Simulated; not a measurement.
Phonons of a relaxed structure of ZrRu by density-functional perturbation theory (low response-accuracy setting, no LO–TO term) at Γ and zone-boundary points with q components 0 or ½ of the primitive reciprocal vectors. These are PBEsol (plane waves to 420 eV, PAW, scalar-relativistic) values and carry that method's errors. Γ-centred k-mesh 14×14×14, Fermi–Dirac smearing 0.05 eV. The values are rounded to 5 cm⁻¹; in metals and narrow-gap cells they move by 10 % and more with mesh and smearing.

```yaml
crystal:
  lattice:
    - [3.23194, 0.00000, 0.00000]
    - [0.00000, 3.23194, 0.00000]
    - [0.00000, 0.00000, 3.23194]
  atoms:
    - { symbol: Ru, position: [0.50000, 0.50000, 0.50000] }
    - { symbol: Zr, position: [0.00000, 0.00000, 0.00000] }
```

Space group Pm-3m (No. 221), CsCl type.

| q | wavenumbers (cm⁻¹; i marks imaginary) |
|---|---|
| Γ | 0 (×3), 190 (×3) |
| X (½, 0, 0) | 110 (×2), 155 (×2), 185, 280 |
| M (½, ½, 0) | 135, 150, 170 (×2), 230 (×2) |
| R (½, ½, ½) | 190 (×3), 215 (×3) |

No instability shows at these points (nothing beyond 15i cm⁻¹, the threshold used here). Other wavevectors were not sampled, so this does not prove stability.

No spin polarisation in the result.
